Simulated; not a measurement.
MnS (nearly rock salt, R-3m), the unnamed program at the r²SCAN level (PAW). The conduction-band minimum lies at F, with 3 equivalent valleys. Second derivatives d²E/dk² of the lowest band at one valley (eV·Å²), along Cartesian directions:

```
direction  d²E/dk²
---------  -------
[100]        5.583
[010]        7.642
[001]        4.024
[110]        4.825
[101]        3.177
[011]        4.899
```

Find the principal effective masses, the density-of-states mass and the conductivity mass.

Off-diagonal terms follow from H_xy = H[110] − (H_xx + H_yy)/2, and m*/mₑ = 7.620 eV·Å² over each eigenvalue: 0.88, 1.2, 3.2. One valley's DOS mass (m₁m₂m₃)^(1/3) = 1.5, conductivity mass 3/(Σ 1/mᵢ) = 1.3 mₑ.

What effective density of states Nc follows at 300 K for parabolic valleys?

Nc = 2.509e19 × 3 × (1.5)^(3/2) ≈ 1.4e20 cm⁻³.

The cell lies within 0.08 Å of space group Fm-3m (rock salt), so the lower symmetry may be a remainder of the relaxation or due to the spin order. The r²SCAN relaxation kept the symmetry of its start, as lowered by the spin order. Spin order of the final state: antiferromagnetic, chosen from 3 collinear starts compared on coarse meshes (ties went to the first, and starts can fall back to one state), not a proven ground state. Other orbital occupations within this spin state were not tried. No Hubbard U is applied. Point labels and valley counts follow the cell and symmetry of the run, lower than the named group.

Potentials: the later of the program's two PAW sets.

Edges and masses are those of Kohn–Sham bands, whose gap is no quasiparticle gap.
